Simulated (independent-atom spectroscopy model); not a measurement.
Simulated ion backscattering from a thin film (Rutherford cross sections with L'Ecuyer screening, mean atomic weights, no energy loss or resonances); ideal resolution, and atoms about as light as the ion give no peak. Conditions: 3 MeV ⁷Li ions, scattering angle 170°.

Q: Which composition gives this spectrum?

```csv
energy (keV),relative intensity
2066,36.4
2308,71.1
2497,100.0
```

In this model the signal per atom, relative to the largest, is 0.273 for the peak at 2066, 0.533 for the peak at 2308, 1.00 for the peak at 2497.

A. EuAs₂Pd₂
B. Eu₂As₃Pd₈
C. Eu₃As₄Pd₄
D. EuAsPd

A: C. Assignments: 2066 As, 2308 Pd, 2497 Eu. Intensity over signal per atom gives As 36.4/0.273 ≈ 130, Pd 71.1/0.533 ≈ 130, Eu 100.0/1.00 ≈ 100, in the ratio 4 : 4 : 3.
